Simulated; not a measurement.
# TaSiF: competing structures

Method: DFT PBE, scalar-relativistic, plane waves, PAW. Settings: cutoff 420 eV, Γ-centred meshes spaced at most about 0.3 Å⁻¹, and about 0.25 Å⁻¹ or finer for metals (2π included), Gaussian smearing. No spin polarisation.

The zero of energy is the elements' standard structures at the same level (F₂ as a molecule); no fitted shifts are applied.

All energies are static (0 K, no zero-point motion). Only the structures computed here compete, so a lower one can exist. These runs have no spin–orbit coupling, which can matter for Ta.

Invented guesses were relaxed alike, and ends that match in structure were merged. ΔE counts from the first row. Coordination counts F atoms around Si and Ta (those within 1.25 times the shortest such distance or 1.15 times the sum of covalent radii, 1.27 where that leaves under three; the shortest distance is added where it exceeds 1.18 times the sum of covalent radii). The ends were matched against large subsets of the Crystallography Open Database and the Materials Project, so a missing match doesn't prove that a structure is unreported.

```
#                                        reached from  type and space group  atoms  Å³/atom                      coordination  ΔE (meV/atom)  gap on mesh (eV)  in databases
1                                         random cell      P4/mmm (No. 123)      3     17.7             Ta 2, Si 8 from 3.3 Å              0              0.00      no match
2  a relaxed cell, shaken at random and relaxed again         Amm2 (No. 38)      3     14.7             Ta 2, Si 6 from 2.8 Å             48              0.00      no match
3                                 SrCuGe type (P-6m2)       P-6m2 (No. 187)      3     14.1  Ta 6 from 2.8 Å, Si 3 from 2.5 Å            556              0.00      no match
4                               SrLiN type (P4_2/mmc)    P4_2/mmc (No. 131)      6     15.5             Ta 2, Si 4 from 2.5 Å            839              0.00      no match
5                                         random cell      P4/mmm (No. 123)      3     17.3             Ta 8 from 3.2 Å, Si 2            923              0.00      no match
6                                         random cell      P4/mmm (No. 123)      3     16.6  Ta 8 from 3.5 Å, Si 4 from 2.1 Å           1192              0.00      no match
```

The lowest: Space group P4/mmm (No. 123), tetragonal, a = 3.578 Å, c = 4.144 Å. Around Ta lie 2 F at 2.07 Å and 4 Si at 2.53 Å; Si is surrounded by 4 Ta at 2.53 Å; F is surrounded by 2 Ta at 2.07 Å. Its energy over the elements is −0.97 eV/atom. A negative formation energy is needed for stability but isn't enough: competing phases decide. An observed structure of this formula, if there is one, may be missing.

```
Ta Si F
1.0
     3.57771    0.00000    0.00000
     0.00000    3.57771    0.00000
     0.00000    0.00000    4.14417
Ta Si F
1 1 1
Direct
  0.00000 0.00000 0.50000
  0.50000 0.50000 0.50000
  0.00000 0.00000 0.00000
```

The second: Space group Amm2 (No. 38), orthorhombic, a = 2.739 Å, b = 3.848 Å, c = 8.358 Å. Around Ta lie 2 F at 2.08 Å, 2 Ta at 2.74 Å and 6 Si at 2.84–2.90 Å; Si is surrounded by 2 Si at 2.74 Å, 6 F at 2.84–2.90 Å and 6 Ta at 2.84–2.90 Å; F is surrounded by 2 Ta at 2.08 Å, 2 F at 2.74 Å and 6 Si at 2.84–2.90 Å. The shortest distance is 2.07 Å (Ta–F) in the first and 2.08 Å (Ta–F) in the second. Shaken at random and relaxed again, row 3 falls into row 2, 0.51 eV/atom lower, so it is a saddle point or a shallow minimum. Cells without such a test can be saddle points.

```xyz
3
Lattice="2.7386 0.0000 0.0000 0.0000 1.9239 4.1789 0.0000 -1.9239 4.1789" Properties=species:S:1:pos:R:3 pbc="T T T"
Ta    1.3693    0.0000    5.2747
Si    0.0000    0.0000    2.7858
F     1.3693    0.0000    0.2975
```

Some structure types and database cells were kept out of the candidates from the start, so a known form may be missing.
